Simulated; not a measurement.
# Notes on LaFe2Si2

```
Si Fe La
1.0
     0.00000    4.00413    0.00000
     4.00413    0.00000    0.00000
     2.00207    2.00207   -5.34663
Si Fe La
2 2 1
Direct
  0.37800 0.37800 0.24400
  0.62200 0.62200 0.75600
  0.75000 0.25000 0.50000
  0.25000 0.75000 0.50000
  0.00000 0.00000 0.00000
```

The numbers come from plane-wave PAW DFT: PBE, no spin polarisation, 420 eV, 9×9×9 Γ-centred k points, fermi-dirac occupations (width 0.1 eV). Nothing was relaxed.

Question: Is the cell too large or too small?

Answer: The pressure is -8.1 GPa (compression positive), so with the atoms held at these fractions the cell would first shrink; the forces are large, so a full relaxation may end otherwise. The principal stresses -13.1, -5.6, -5.6 GPa differ, so its shape would change too.

Question: How is the charge shared?

Answer: Bader charges in e: La +1.39, Fe -0.13, Si -0.56. In the mean La gives up most and Si takes most.

Question: Is there a gap?

Answer: It is a metal, with about 7.4 states/eV a cell as the mean within 0.25 eV of the Fermi level, mostly Fe d (80 %).

Question: What is the formation energy?

Answer: -0.46 eV an atom against the elements' usual phases (free molecules for gases, crystals otherwise, with no correction for O₂ or N₂), so it is bound against them; other compounds may still compete. Relaxing would lower it.

Question: Which atom feels the largest force, and which way?

Answer: The largest is on Si1 (and as large on other atoms): 2.03 eV/Å, components (0.00, 0.00, -2.03). It makes 56° with the line to a nearest neighbour, Fe3 at 2.43 Å.

Origin: a known structure type with other elements, at an estimated volume, so it need not be a known compound. Caveats: no spin polarisation, so a magnetic state may lie lower; atoms or cell far from equilibrium; f levels without a U or exact exchange are poorly placed.

Run time: the run behind this (5 atoms in its input) took 47 s (wall time) on one thread (processor not recorded). The program was a development build.
